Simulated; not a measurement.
Here is the system:

Ca3AsN:
Space group Pm-3m (No. 221); a = b = c = 4.763 Å, α = β = γ = 90.00°

| atom | site | symmetry | x | y | z |
|---|---|---|---|---|---|
| Ca | 3c | 4/mm.m | 0.0000 | 0.5000 | 0.5000 |
| As | 1a | m-3m | 0.0000 | 0.0000 | 0.0000 |
| N | 1b | m-3m | 0.5000 | 0.5000 | 0.5000 |

This is the PBE-relaxed structure.

Question: All from PBE in a plane-wave PAW code, unless another level is named. Predict the band gap.

Answer: 0.73 eV (direct).

Question: Give the electron effective mass, band 1 of 2 at the edge.

Answer: 0.86 along [100], 0.40 along [110], 0.25 along [111] (mₑ).

Question: Predict the formation energy from the elements (no fitted shifts).

Answer: -1.08 eV/atom.

Question: Next, the weight of the conduction-edge state by species (Voronoi cells)?

Answer: Ca 80 %, As 19 %.

The first step of the workflow began from a Materials Project structure, measured or hypothetical; the Crystallography Open Database copy checked does not list it. COD files the formula under space group No. 62, so this cell is another polymorph or a model. Its standing as an ambient phase is unchecked. The cell was relaxed with PBE under the symmetry of its start; whether a distortion lowers the energy is not shown. The references are the lowest solids computed at this level, not always the standard phases (solids in place of the gases). Scalar-relativistic: spin–orbit coupling is off unless named, which matters more the heavier the elements.

Potentials: the later of the program's two PAW sets.
